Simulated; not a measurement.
Ta$_{2}$GaC:
```
Ta2GaC
1.0
    3.12372     0.00000     0.00000
   -1.56186     2.70522     0.00000
    0.00000     0.00000    13.62998
Ta Ga C
4 2 2
Cartesian
  0.00000   1.80348   8.04735
  1.56186   0.90174   5.58262
  1.56186   0.90174   1.23236
  0.00000   1.80348  12.39761
  0.00000   1.80348   3.40749
  1.56186   0.90174  10.22248
  0.00000   0.00000   0.00000
  0.00000   0.00000   6.81499
```

Relaxed with PBE.

Which orbitals make up the states near the Fermi level in PBE in a plane-wave PAW code?

Within 0.5 eV of the Fermi level: Ta 5d 80 %, Ga 4p 10 %, C 2p 5 %. Projections are on Löwdin-orthogonalised atomic valence shells; empty p or d shells of many metals are not among them.

Tabulate the density of states.

States/eV per cell of 8 atoms, in 0.25 eV bins, energy from the Fermi level.

```csv
E (eV),total,Ta 5d,C 2p,Ga 4p
-7.85,1.17,0.25,0.10,0.24
-7.60,1.43,0.36,0.21,0.25
-7.35,2.07,0.61,0.48,0.26
-7.10,2.48,0.78,0.75,0.22
-6.85,2.06,0.68,0.67,0.16
-6.60,2.69,0.92,0.92,0.19
-6.35,3.64,1.26,1.29,0.24
-6.10,3.32,1.22,1.06,0.21
-5.85,4.16,1.51,1.12,0.27
-5.60,4.00,1.41,0.99,0.22
-5.35,3.13,1.20,1.39,0.10
-5.10,4.36,1.67,1.99,0.11
-4.85,6.99,2.80,3.35,0.16
-4.60,6.21,2.33,2.91,0.27
-4.35,7.65,3.18,3.86,0.19
-4.10,3.06,1.38,1.58,0.04
-3.85,0.44,0.22,0.02,0.14
-3.60,1.27,0.85,0.04,0.26
-3.35,2.95,2.06,0.07,0.58
-3.10,4.94,3.02,0.22,1.30
-2.85,6.32,3.53,0.42,1.85
-2.60,6.09,3.34,0.36,1.90
-2.35,5.25,2.96,0.28,1.53
-2.10,5.65,3.04,0.35,1.75
-1.85,4.79,2.93,0.26,1.25
-1.60,3.40,2.48,0.12,0.56
-1.35,3.00,2.43,0.06,0.31
-1.10,2.19,1.81,0.04,0.22
-0.85,1.83,1.49,0.04,0.22
-0.60,2.06,1.66,0.08,0.25
-0.35,2.58,2.02,0.13,0.32
-0.10,3.37,2.82,0.14,0.29
0.15,2.94,2.35,0.16,0.27
0.40,3.11,2.37,0.21,0.29
0.65,3.37,2.60,0.22,0.32
0.90,4.98,3.96,0.29,0.43
1.15,5.31,4.23,0.29,0.44
1.40,4.66,3.51,0.31,0.43
1.65,5.14,3.83,0.37,0.43
1.90,5.48,3.99,0.42,0.50
2.15,5.81,4.23,0.57,0.45
2.40,5.55,4.24,0.54,0.42
2.65,4.27,3.43,0.28,0.31
2.90,5.40,4.12,0.34,0.47
3.15,6.16,4.40,0.59,0.58
3.40,4.89,3.25,0.58,0.49
3.65,4.77,2.79,0.35,0.69
3.90,4.38,2.48,0.32,0.62
4.15,5.99,3.43,0.41,0.89
4.40,4.74,2.62,0.39,0.61
4.65,3.22,1.86,0.26,0.41
```

Space group P6_3/mmc. The first step of the workflow began from a Materials Project structure, measured or hypothetical; the Crystallography Open Database copy checked does not list it. Its standing as an ambient phase is unchecked. Symmetry was held in the PBE relaxation; its stability against distortions is not shown here. No spin polarisation was allowed. Spin–orbit coupling is left out wherever it is not named.

Potentials: the earlier of the program's two PAW sets.
